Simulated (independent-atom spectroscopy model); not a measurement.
**Angle-resolved photoemission from 0.42 nm PbS on Al₂O₃**

Calculated: angle-resolved photoelectron peak ratio of a uniform film on a substrate, with effective attenuation lengths from TPP-2M inelastic mean free paths (nominal band gaps) corrected for elastic scattering by the single-scattering albedo, Dirac-Hartree-Slater cross sections, magic-angle geometry in the dipole approximation. Angles are from the surface normal. Film PbS (6.84 g/cm³) on Al₂O₃ (3.95 g/cm³), photon energy 9251.7 eV, peaks Pb 3p3/2 (film) and Al 1s (substrate).

Attenuation lengths: 8.52 nm for the film peak in the film, 10.3 nm for the substrate peak in the film and 12.7 nm in the substrate.

The ratio is R = R∞·[1 − exp(−d/(L_f cos θ))]/exp(−d/(L_s cos θ)), with L_f and L_s the first two lengths and R∞ = 2.238 the ratio of the bulk signals, which holds the third.

```csv
emission angle (°),film/substrate ratio
0,0.112
10,0.114
20,0.119
30,0.130
40,0.147
45,0.160
50,0.176
55,0.198
```
